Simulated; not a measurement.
Input, command and steps of a relaxation.

```yaml
crystal:
  lattice:
    - [2.082184857, 2.082184857, -4.7494038524]
    - [2.082184857, 2.082184857, 4.7494038524]
    - [4.164369714, -4.164369714, 0.0]
  atoms:
    - { symbol: Ti, position: [0.5, 0.5, 0.5] }
    - { symbol: Ti, position: [0.0, 0.0, 0.0] }
    - { symbol: In, position: [0.5, 0.5, 0.0] }
    - { symbol: In, position: [0.0, 0.0, 0.5] }
    - { symbol: In, position: [0.0, 0.5, 0.75] }
    - { symbol: In, position: [0.5, 0.0, 0.25] }
    - { symbol: In, position: [0.0, 0.5, 0.25] }
    - { symbol: Al, position: [0.5, 0.0, 0.75] }
basis:
  ecutwfc: 420
kpoints:
  mp_grid: { grid: [8, 8, 6] }
hamiltonian:
  xc: pbe
scf:
  occupations: { method: gaussian, width: 0.1 }
output:
  forces: true
  stress: true
  eigenvalues: true
relax:
  adjacent_minimum: "off"
  f_tol: 0.015
  max_steps: 60
  cell: { stress_tol: 0.15 }
```

```bash
dft run input.yaml --threads 1 --pin off --max-ram 2560MiB --backend cpu --events-out ev --progress --plain --runs-dir out
```

Level of theory: DFT PBE, scalar-relativistic, plane waves, PAW.

Of 4 frames 3 are shown, positions in Å and forces in eV/Å; the SCF threshold varies from step to step. Steps run on the plane waves of an earlier cell, with a Pulay correction in the pressure. The basis is chosen afresh for the last frame, the zero of the energies, and at times for earlier ones too; energy and pressure step there, also at an unchanged geometry. The mark taken_back stands on steps that the optimiser undid.

```xyz
8
Lattice="2.0822 2.0822 -4.7494 2.0822 2.0822 4.7494 4.1644 -4.1644 0.0000" Properties=species:S:1:pos:R:3:forces:R:3 pbc="T T T" step=1 free_energy_over_end_meV_per_atom=1.42 pressure_GPa=0.27
Ti    4.1644    0.0000    0.0000    0.1631   -0.1631    0.0000
Ti    0.0000    0.0000    0.0000   -0.1631    0.1631    0.0000
In    2.0822    2.0822    0.0000   -0.1760    0.1760    0.0000
In    2.0822   -2.0822    0.0000    0.1760   -0.1760    0.0000
In    4.1644   -2.0822    2.3747    0.0000    0.0000    0.0000
In    2.0822    0.0000   -2.3747    0.0000    0.0000    0.0000
In    2.0822    0.0000    2.3747    0.0000    0.0000    0.0000
Al    4.1644   -2.0822   -2.3747    0.0000    0.0000    0.0000
8
Lattice="2.0873 2.0873 -4.7593 2.0873 2.0873 4.7593 4.1740 -4.1740 0.0000" Properties=species:S:1:pos:R:3:forces:R:3 pbc="T T T" step=2 free_energy_over_end_meV_per_atom=1.84 pressure_GPa=-0.22 taken_back
Ti    4.2041   -0.0295    0.0000   -0.1730    0.1730    0.0000
Ti   -0.0298    0.0298    0.0000    0.1730   -0.1730    0.0000
In    2.0491    2.1255    0.0000    0.2079   -0.2079    0.0000
In    2.1252   -2.1252    0.0000   -0.2079    0.2079    0.0000
In    4.1742   -2.0869    2.3796    0.0000    0.0000    0.0000
In    2.0872    0.0001   -2.3796    0.0000    0.0000    0.0000
In    2.0872    0.0001    2.3796    0.0000    0.0000    0.0000
Al    4.1742   -2.0869   -2.3796    0.0000    0.0000    0.0000
8
Lattice="2.0848 2.0848 -4.7494 2.0848 2.0848 4.7494 4.1746 -4.1746 0.0000" Properties=species:S:1:pos:R:3:forces:R:3 pbc="T T T" step=4 free_energy_over_end_meV_per_atom=0.00 pressure_GPa=-0.04
Ti    4.1886   -0.0190    0.0000   -0.0001    0.0001    0.0000
Ti   -0.0165    0.0165    0.0000    0.0001   -0.0001    0.0000
In    2.0686    2.1009    0.0000   -0.0002    0.0002    0.0000
In    2.1034   -2.1034    0.0000    0.0002   -0.0002    0.0000
In    4.1733   -2.0886    2.3747    0.0000    0.0000    0.0000
In    2.0860   -0.0013   -2.3747    0.0000    0.0000    0.0000
In    2.0860   -0.0013    2.3747    0.0000    0.0000    0.0000
Al    4.1733   -2.0886   -2.3747    0.0000    0.0000    0.0000
```

Time: 4.3 min on 1 thread of Intel(R) Xeon(R) Platinum 8488C (Sapphire Rapids), on a shared host, peak memory 0.87 GiB.